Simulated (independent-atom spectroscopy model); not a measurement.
Simulated ion backscattering from a thin film (Rutherford cross sections with L'Ecuyer screening, mean atomic weights, no energy loss or resonances); ideal resolution, and atoms about as light as the ion give no peak. Conditions: 2 MeV ⁷Li ions, scattering angle 170°.

Q: Every element of the compound shows at least one peak. Which elements are present, and in what ratio?

```
energy (keV)  relative intensity
        1304               100.0
        1461                56.8
```

In this model the signal per atom, relative to the largest, is 0.587 for the peak at 1304, 1.00 for the peak at 1461.

A: YZn₃. Assignments: 1304 Zn, 1461 Y. Intensity over signal per atom gives Zn 100.0/0.587 ≈ 170, Y 56.8/1.00 ≈ 57, in the ratio 3 : 1.
